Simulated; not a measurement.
## LiTiAlO4 — ¹⁷O NMR of the central transition

Cell: a computed structure from the Materials Project (it need not be an observed phase), atoms as given.

Space group Imma (No. 74); a = 5.7681, b = 5.9299, c = 8.2770 Å.

| site | Wyckoff | site symmetry | x | y | z |
| --- | --- | --- | --- | --- | --- |
| Li | 4e | mm2 | 0.5000 | 0.2500 | 0.3714 |
| Ti | 4b | 2/m.. | 0.0000 | 0.5000 | 0.5000 |
| Al | 4d | .2/m. | 0.2500 | 0.7500 | 0.2500 |
| O7 | 8i | .m. | 0.7710 | 0.7500 | 0.4867 |
| O9 | 8h | m.. | 0.0000 | 0.9670 | 0.2619 |

One atom of each set is listed; the run and its k-mesh use a cell of 14 atoms with edges of 5.85, 5.85, 5.85 Å.

The numbers come from a DFT calculation (r2SCAN, plane waves and PAW (field gradients read without the response of the frozen cores, which leaves them typically 4 to 6 % off), scalar-relativistic, 500 eV cutoff, Γ-centred 6×6×6 k-points, Fermi–Dirac smearing 0.02 eV).

¹⁷O has I = 5/2 and Q = -25.58 mb (Pyykkö 2018); at 7.05 T its Larmor frequency is ν₀ = 40.7 MHz. Only the quadrupole interaction is simulated: positions count from each site's isotropic chemical shift, and J coupling is left out, as are shift anisotropy and dipolar coupling, which fast spinning averages.

Simulated pattern of one O site (fast magic-angle spinning, Gaussian broadening 0.01 kHz):

| offset (kHz) | height |
| --- | --- |
| -0.3908 | 0 |
| -0.3780 | 1 |
| -0.3653 | 8 |
| -0.3525 | 9 |
| -0.3397 | 9 |
| -0.3270 | 9 |
| -0.3142 | 10 |
| -0.3015 | 10 |
| -0.2887 | 14 |
| -0.2759 | 31 |
| -0.2632 | 35 |
| -0.2504 | 39 |
| -0.2377 | 43 |
| -0.2249 | 52 |
| -0.2121 | 84 |
| -0.1994 | 100 |
| -0.1866 | 76 |
| -0.1739 | 69 |
| -0.1611 | 67 |
| -0.1483 | 68 |
| -0.1356 | 71 |
| -0.1228 | 78 |
| -0.1101 | 99 |
| -0.0973 | 92 |
| -0.0845 | 71 |
| -0.0718 | 62 |
| -0.0590 | 56 |
| -0.0463 | 51 |
| -0.0335 | 48 |
| -0.0207 | 34 |
| -0.0080 | 2 |
| 0.0048 | 0 |

Q: Which |C_Q| and η does the pattern imply?

A: The pattern spans 0.356 kHz before broadening and its centre of gravity is at -0.153 kHz, which fixes P_Q; the places of the horns and steps fix η. That gives P_Q = 1.02 MHz, |C_Q| = 0.991 MHz and η = 0.43, the values that the calculation gives site O7 (1 Li at 1.95 Å, 1 Al at 1.96 Å, 2 Ti at 1.99 Å). The other sites have |C_Q| = 1.19 MHz. The sign of C_Q can't be read from the pattern.

At O7 V_zz points along its one bond to Li (within 2°).

At this cell the r2SCAN pressure is -7 GPa, so with r2SCAN the cell would shrink if it were relaxed. The entry's cell may itself be off. The largest force is 0.5 eV/Å, so the atoms aren't at the calculated equilibrium and relaxing them would move these values.

The run took 29 s of wall time (29 s of CPU time) and 1 GiB at its peak, on 1 thread of AMD EPYC 9R14 (Zen 4) (x86_64; 16 cores open to the job, memory cap 3.0 GiB, no GPU), a shared host with a load of 0.3 a core.
